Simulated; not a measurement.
Input:

Input:
```yaml
crystal:
  lattice:
    - [3.0786689701, 0.0, 0.0]
    - [-1.539334485, 2.6662055379, 0.0]
    - [0.0, 0.0, 15.1079651473]
  atoms:
    - { symbol: Si, position: [0.3333333333, 0.6666666667, 0.8329873423] }
    - { symbol: Si, position: [0.6666666667, 0.3333333333, 0.3329873423] }
    - { symbol: Si, position: [0.6666666667, 0.3333333333, 0.6665022684] }
    - { symbol: Si, position: [0.3333333333, 0.6666666667, 0.1665022684] }
    - { symbol: Si, position: [0.0, 0.0, 0.4997237024] }
    - { symbol: Si, position: [0.0, 0.0, 0.9997237024] }
    - { symbol: C, position: [0.0, 0.0, 0.8743686239] }
    - { symbol: C, position: [0.0, 0.0, 0.3743686239] }
    - { symbol: C, position: [0.3333333333, 0.6666666667, 0.7079985103] }
    - { symbol: C, position: [0.6666666667, 0.3333333333, 0.2079985103] }
    - { symbol: C, position: [0.6666666667, 0.3333333333, 0.5415295528] }
    - { symbol: C, position: [0.3333333333, 0.6666666667, 0.0415295528] }
kpoints:
  mp_grid: { grid: [10, 10, 2] }
  band_path:
    path:
      - [[0.0, 0.0, 0.0], [0.5, 0.0, 0.0], [0.3333333333, 0.3333333333, 0.0], [0.0, 0.0, 0.0], [0.0, 0.0, 0.5], [0.5, 0.0, 0.5], [0.3333333333, 0.3333333333, 0.5], [0.0, 0.0, 0.5]]  # Γ-M-K-Γ-A-L-H-A
      - [[0.5, 0.0, 0.5], [0.5, 0.0, 0.0]]  # L-M
      - [[0.3333333333, 0.3333333333, 0.5], [0.3333333333, 0.3333333333, 0.0]]  # H-K
      - [VBM, CBM]
    npoints: 12
hamiltonian:
  xc: r2scan
  pseudopotentials: { paw: { folder: ./paw }, kind: paw }
scf:
  n_extra_bands: 24
  convergence: { dr2_threshold: 0.0000000001 }
  occupations: { method: fixed }
checkpoint: { write: static.run }
output:
  forces: true
  stress: true
  eigenvalues: true
  cutoff_correction: 700 eV
  dos:
    e_range: [-15.0, 12.0]
    de: 0.05
    nscf_kmesh: { grid: [16, 16, 3] }
    projected: { site_lists: { cell: [C, Si] } }
```

Output (shortened):

```
Pseudopotential: Si, paw, valence charge 4
Pseudopotential: C, paw, valence charge 4
Functional definition: r2SCAN
Crystal: 12 atoms, lattice volume = 124.012 Å³
Basis set: ecut = 500 eV, 3199 PW (Γ), exchange–correlation on 96×96×480 points (64 copies of the dense FFT grid, shifted against one another)
Bands: 48, of which v1, the nominal top of the filled ones, is band 24 counted from 1 (23 counted from 0)
Symmetry: 12 space group operations
Space group: P63mc (ITA 186), of the structure as read, at distance tolerance 5.0e-5 Å
k-points: 28 of 200
SCF iter   1: F=—  HF=-5354.556947 eV  |F-HF|=—  |Δ(HF+E_count)|=         —  Δρ=1.33e-1  dr2=2.71e1  dr2_τ=3.11e0  ethr=3.10e-3  ⟨swp⟩=4.3  Hψ=5124  notcnv=0  defer=575
preconditioner: auto → none
SCF iter   2: F=—  HF=-5347.715652 eV  |F-HF|=—  |Δ(HF+E_count)|=    6.84e0  Δρ=4.36e-2  dr2=1.18e0  dr2_τ=6.13e-1  ethr=3.10e-3  ⟨swp⟩=3.7  Hψ=2862  notcnv=0  defer=602
SCF iter   3: F=—  HF=-5347.921652 eV  |F-HF|=—  |Δ(HF+E_count)|=   2.06e-1  Δρ=2.02e-2  dr2=2.63e-1  dr2_τ=8.29e-3  ethr=2.47e-3  ⟨swp⟩=2.4  Hψ=1574  notcnv=0  defer=612
SCF iter   4: F=—  HF=-5347.983145 eV  |F-HF|=—  |Δ(HF+E_count)|=   6.15e-2  Δρ=4.44e-3  dr2=2.26e-2  dr2_τ=4.75e-4  ethr=5.48e-4  ⟨swp⟩=3.0  Hψ=1428  notcnv=0  defer=615
SCF iter   5: F=—  HF=-5347.983677 eV  |F-HF|=—  |Δ(HF+E_count)|=   5.33e-4  Δρ=7.14e-4  dr2=5.03e-4  dr2_τ=2.36e-5  ethr=4.70e-5  ⟨swp⟩=2.5  Hψ=1291  notcnv=0  defer=615
SCF iter   6: F=—  HF=-5347.983845 eV  |F-HF|=—  |Δ(HF+E_count)|=   1.68e-4  Δρ=2.41e-4  dr2=3.48e-5  dr2_τ=1.24e-6  ethr=1.05e-6  ⟨swp⟩=2.1  Hψ=1556  notcnv=0  defer=616
SCF iter   7: F=—  HF=-5347.983880 eV  |F-HF|=—  |Δ(HF+E_count)|=   3.46e-5  Δρ=4.90e-5  dr2=5.99e-6  dr2_τ=1.31e-7  ethr=7.25e-8  ⟨swp⟩=2.0  Hψ=1486  notcnv=0  defer=534
SCF iter   8: F=—  HF=-5347.983880 eV  |F-HF|=—  |Δ(HF+E_count)|=   5.19e-7  Δρ=1.94e-5  dr2=5.68e-7  dr2_τ=1.61e-8  ethr=1.25e-8  ⟨swp⟩=2.2  Hψ=1374  notcnv=0  defer=524
SCF iter  11: F=-5347.983839 eV  HF=-5347.983839 eV  |F-HF|=2.18e-11  |Δ(HF+E_count)|=   1.06e-9  Δρ=2.04e-7  dr2=2.81e-11  dr2_τ=2.27e-12  ethr=1.00e-12  ⟨swp⟩=15.9  Hψ=10636  notcnv=0
SCF 1 converged in 11 iterations: F = -5347.983839 eV  dr2 = 2.81e-11
NSCF: frozen V_eff on 28 k-points
NSCF: frozen V_eff on 28 k-points
NSCF: frozen V_eff on 28 k-points
NSCF: frozen V_eff on 28 k-points
NSCF: frozen V_eff on 14 k-points
NSCF: frozen V_eff on 11 k-points
NSCF: frozen V_eff on 11 k-points
NSCF: frozen V_eff on 11 k-points
NSCF: frozen V_eff on 8 k-points
NSCF: frozen V_eff on 2 k-points
NSCF: frozen V_eff on 8 k-points
NSCF: frozen V_eff on 3 k-points
NSCF: frozen V_eff on 124 k-points
NSCF: frozen V_eff on 60 k-points
SCF converged after 11 iterations
Free energy (F): -5347.983839 eV
Harris-Foulkes:  -5347.983839 eV  (|F-HF|=2.18e-11)
Internal energy: -5347.983839 eV  (E = F + TS)
E sigma→0 (E₀):  -5347.983839 eV
Estimated correction to a cutoff of 700 eV: -0.013025 eV
Fermi energy:    9.426744 eV
--- Per-component energies (eV) ---
  E_band       = 153.251417
  E_kinetic    = 802.844708
  E_local      = -571.416171  (includes V_loc(G=0)·N_el)
  E_nonlocal   = 263.785871
  E_hartree    = 194.257191
  E_xc         = -608.777565
  E_vxc        = -707.028701  (∫ρ·V_xc dr)
  E_paw        = -3719.553223  (= ΣΔE_a)
  E_vpaw       = -56.308791  (= ΣTr[D̂ρ^β])
  E_aug_tail   = 0.000088  (compensation charges beyond the density's cutoff)
  E_vtau       = 32.859949  (kinetic-family band-sum trace: ∫τ·v_τ [+ j·A + Jᵃ·Aᵃ] dr)
  E_ewald      = -1708.517495
  E_core_change = -0.607242  (= ΣΔE_core)
  E_smearing   =  0.000000  (= −TS)
  E_closure    = 0.000000  (closes the sum)
  Σ components = -5347.983839   (vs F -5347.983839, Δ=0.00e0)
  [band-id]    e_kinetic+e_local+e_nonlocal+2·e_hartree+e_vxc+e_vpaw+e_augmentation_tail+e_vtau = 153.251334   (vs E_band 153.251417, Δ=-8.25e-5)
--- Forces (eV/Å), atoms counted from 1 ---
  atom   1  Si     0.00000000     0.00000000    -0.00059284
  atom   2  Si     0.00000000     0.00000000    -0.00059284
  atom   3  Si     0.00000000     0.00000000     0.00045901
  atom   4  Si     0.00000000     0.00000000     0.00045901
  atom   5  Si     0.00000000     0.00000000    -0.00105931
  atom   6  Si     0.00000000     0.00000000    -0.00105931
  atom   7  C      0.00000000     0.00000000     0.00020611
  atom   8  C      0.00000000     0.00000000     0.00020611
  atom   9  C      0.00000000     0.00000000     0.00026571
  atom  10  C      0.00000000     0.00000000     0.00026571
  atom  11  C      0.00000000     0.00000000     0.00072120
  atom  12  C      0.00000000     0.00000000     0.00072120
  max |Σ_I F_I| component: 2.30e-7 eV/Å
--- Stress (GPa, compression-positive) ---
        0.002325       0.000000       0.000000
        0.000000       0.002325       0.000000
        0.000000       0.000000      -0.006452
  P = ⅓ Tr σ = -0.0006 GPa (-0.006 kbar)
--- Band table (eV; the first three rows and the last of 28) ---
  k-point 0: bands = ["-6.8227", "-6.2826", "-6.2459", "-4.7089", "-4.6774", "-3.1932", "0.5386", "2.9209", "2.9649", "6.8937", "6.9244", "8.2209", "8.2209", "8.4184", "8.4184", "8.5321", "8.5321", "9.0250", "9.0250", "9.1104", "9.1104", "9.3907", "9.4267", …
  k-point 1: bands = ["-6.6821", "-6.6821", "-5.5864", "-5.5864", "-3.7248", "-3.7248", "1.3002", "1.3002", "4.9009", "4.9009", "8.2833", "8.2833", "8.2833", "8.2833", "8.6302", "8.6302", "8.7571", "8.7571", "8.7571", "8.7571", "9.3264", "9.3264", "9.3264", …
  k-point 2: bands = ["-6.6429", "-6.1056", "-6.0684", "-4.5416", "-4.5098", "-3.0441", "0.7036", "3.0342", "3.0784", "6.7875", "6.8353", "7.2563", "7.5817", "7.6780", "7.8801", "8.1510", "8.2293", "8.3871", "8.4657", "8.7828", "8.8818", "8.9424", "9.2754", …
  k-point 27: bands = ["-2.6217", "-2.6217", "-2.1514", "-2.1514", "-1.8215", "-1.8215", "1.6465", "1.6465", "1.9761", "1.9761", "2.3513", "2.3513", "3.5182", "3.5182", "4.1846", "4.1846", "4.6778", "4.6778", "5.9474", "5.9474", "6.9081", "6.9081", "7.1496", …
```

Cost: roughly 2.4 core-minutes on shared cores.

Space group P6_3mc (6H polytype). The workflow started from a Materials Project entry (that database holds measured and hypothetical structures alike). The r²SCAN relaxation kept the symmetry of its start; its stability against distortions is not shown here.

Potentials: the earlier of the program's two PAW sets. The files were generated under PBE; for other functionals the program regenerates the frozen cores, and for LDA and PBEsol the local potential too.

The program is a plane-wave DFT code.
